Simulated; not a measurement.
MoN:
Space group P-6m2 (No. 187); a = 2.844 Å, b = 2.844 Å, c = 2.826 Å, α = 90.00°, β = 90.00°, γ = 120.00°

| atom | site | symmetry | x | y | z |
|---|---|---|---|---|---|
| Mo | 1a | -6m2 | 0.0000 | 0.0000 | 0.0000 |
| N | 1f | -6m2 | 0.6667 | 0.3333 | 0.5000 |

Relaxed with PBEsol.

Q: Decompose the optical modes at the zone centre into irreducible representations, and say which are infrared and Raman allowed.

A: Point group -6m2: Γ_opt = A2'' + E'. Infrared: A2'', E'. Raman: E'.

Q: Assign frequencies (DFPT, DFT-PBEsol with PAW potentials).

A: A2'' 506, E' 507 cm⁻¹.

The workflow started from a Materials Project entry (that database holds measured and hypothetical structures alike); the Crystallography Open Database copy checked does not list it. COD files the formula under space group No. 186. Whether it is the stable phase at ambient conditions was not checked. Symmetry was held in the PBEsol relaxation; its stability against distortions is not shown here. The run is not spin-polarised. With an odd number of electrons in the cell and no spin polarisation, the count alone makes it a metal. As this level gives no gap, phonon frequencies hold no LO–TO term and depend on the k-mesh and smearing (Fermi–Dirac, 0.1 eV here).

Potentials: the earlier of the program's two PAW sets. The files were generated under PBE; for other functionals the program regenerates the frozen cores, and for LDA and PBEsol the local potential too.
